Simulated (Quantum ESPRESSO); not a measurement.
Field gradients of CsPbCl$_{3}$ from PBE PAW (JTH datasets; density from pw.x of a modified build of Quantum ESPRESSO, gradients reconstructed from it by a script). The input of pw.x:

```
&CONTROL
  calculation = 'scf'
  prefix = 'x'
  pseudo_dir = './pseudo'
  outdir = './out'
  tprnfor = .true.
/
&SYSTEM
  ibrav = 0
  nat = 5
  ntyp = 3
  ecutwfc = 50
  ecutrho = 200
  occupations = 'fixed'
  nbnd = 26
/
&ELECTRONS
  conv_thr = 1e-11
/
ATOMIC_SPECIES
Cs 132.905 Cs.GGA_PBE-JTH.UPF
Pb 207.200 Pb.GGA_PBE-JTH.UPF
Cl 35.450 Cl.GGA_PBE-JTH.UPF
CELL_PARAMETERS angstrom
    4.003155032352     2.311222635536     3.295557000000
   -4.003155032352     2.311222635536     3.295557000000
   -0.000000000000    -4.622445271072     3.295557000000
ATOMIC_POSITIONS crystal
Cs     0.500000000000     0.500000000000     0.500000000000
Pb    -0.000000000000    -0.000000000000    -0.000000000000
Cl     0.500000000000     0.018603000000     0.981397000000
Cl     0.981397000000     0.500000000000     0.018603000000
Cl     0.018603000000     0.981397000000     0.500000000000
K_POINTS automatic
4 4 4 0 0 0
```
The cell comes from the Materials Project (a computed structure). It is CsPbCl3 in R32; whether this form has been observed was not checked. Stability against distortions was not tested.

Vzz is the sum of three terms, each taken along its main axis: the smooth valence density, the ions (nucleus and frozen core) with the augmentation charges of all other spheres, and the all-electron minus smooth density in the atom's own sphere. The split hangs on the datasets.  Cores are frozen. Against all-electron runs on small test molecules, this scheme's |Vzz| missed by −3 to −9 % on Cl. Cs, Pb had no test against all-electron runs. Spin–orbit coupling is left out, a limit on Cs, Pb.

| site | smooth valence density | ions and other spheres | own sphere | Vzz (a.u.) |
|---|---|---|---|---|
| Cs (atom 1) | 0.003 | -0.003 | … | … |
| Pb (atom 2) | -0.002 | 0.002 | … | … |
| Cl (atoms 3, 4, 5) | -0.076 | 0.144 | … | … |

Problem. Some entries are withheld; supply them.

Solution. 
- Cs (atom 1), own sphere: 0.033
- Cs (atom 1), Vzz (a.u.): 0.033
- Pb (atom 2), own sphere: -0.022
- Pb (atom 2), Vzz (a.u.): -0.023
- Cl (atoms 3, 4, 5), own sphere: 0.798
- Cl (atoms 3, 4, 5), Vzz (a.u.): 0.865
